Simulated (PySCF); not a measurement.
# What different calculations give for H2ClGa (SMILES [Cl][GaH2])

| quantity | value | level | conditions |
|---|---|---|---|
| dipole moment | 2.29 D | HF/def2-TZVPD, PySCF | [1] |
| dipole moment | 1.96 D | PBE/def2-TZVPD, PySCF | [1] |
| highest occupied level | -11.62 eV | HF/def2-TZVPD, PySCF | [1] |
| highest occupied level | -7.16 eV | PBE/def2-TZVPD, PySCF | [1] |
| mean static polarisability | 41.0 bohr³ | HF/def2-TZVPD, PySCF | [1] |
| mean static polarisability | 46.7 bohr³ | PBE/def2-TZVPD, PySCF | [1] |
| orbital gap | 12.42 eV | HF/def2-TZVPD, PySCF | [1] |
| orbital gap | 4.48 eV | PBE/def2-TZVPD, PySCF | [1] |

[1] gas phase, geometry B3LYP-D3(BJ)/def2-TZVP.

Each value carries the errors of the level beside it; levels differ from row to row.
